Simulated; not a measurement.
Values for one crystal, relaxed and computed with an electronic-structure code at the PBEsol level (PAW); other levels are named.

- Volume per atom = 24.70 Å³
- Band gap = 1.09 eV (direct)
- Hole effective mass with spin–orbit coupling = 0.25, 0.25, 1.6 mₑ (principal values)
- Electronic dielectric constant ε∞ (DFPT) = 6.23 (xx = yy), 6.37 (zz)
- Electron effective mass = 0.11, 0.12, 0.12 mₑ (principal values)
- Pressure derivative B′ = 4.6
- Hill bulk and shear moduli = 61.2 and 17.3 GPa

Problem. Pick the material that matches.
(A) Mg2Si, fluorite or antifluorite type
(B) CdS, wurtzite
(C) NiO, nearly rock salt
(D) BeSe, zinc blende

Solution. B, CdS, wurtzite

Space group P6_3mc (wurtzite). Symmetry was held in the PBEsol relaxation. Scalar-relativistic: spin–orbit coupling is off unless named, which matters more the heavier the elements.

Potentials: the later of the program's two PAW sets.
